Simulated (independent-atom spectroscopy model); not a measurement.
# X-ray reflectivity of Nb / SiC

Model calculation of the specular X-ray reflectivity by Parratt recursion with Névot-Croce roughness and Henke factors; no beam divergence or background; θ is the grazing angle of incidence, not 2θ. Photon energy 8047.8 eV; layers from the top.

```
layer  density (g/cm³)  thickness (nm)  roughness of its top (nm)
   Nb             7.62            5.59                        0.7
  SiC             3.21       substrate                       0.21
```

(θ (°), log₁₀ R): (0.100, -0.02), (0.150, -0.03), (0.200, -0.04), (0.250, -0.06), (0.300, -0.31), (0.350, -0.50), (0.400, -0.68), (0.450, -0.87), (0.500, -1.08), (0.550, -1.31), (0.600, -1.55), (0.650, -1.83), (0.700, -2.15), (0.750, -2.53), (0.800, -3.02), (0.850, -3.67), (0.900, -3.96), (0.950, -3.57), (1.000, -3.31), (1.050, -3.19), (1.100, -3.14), (1.150, -3.15), (1.200, -3.20), (1.250, -3.29), (1.300, -3.41), (1.350, -3.57), (1.400, -3.77), (1.450, -4.02), (1.500, -4.33), (1.550, -4.73), (1.600, -5.14), (1.650, -5.15), (1.700, -4.90), (1.750, -4.70), (1.800, -4.58), (1.850, -4.52), (1.900, -4.50), (1.950, -4.52), (2.000, -4.57), (2.050, -4.65), (2.100, -4.75), (2.150, -4.86), (2.200, -4.99), (2.250, -5.11), (2.300, -5.22), (2.350, -5.30), (2.400, -5.35), (2.450, -5.37), (2.500, -5.37), (2.550, -5.38)

The reflectivity stays below one half from 0.3° on. Away from its ends the grid shows 2 minima deeper than 0.02 in log₁₀ R, and log₁₀ R is -5.4 at 2.55°.
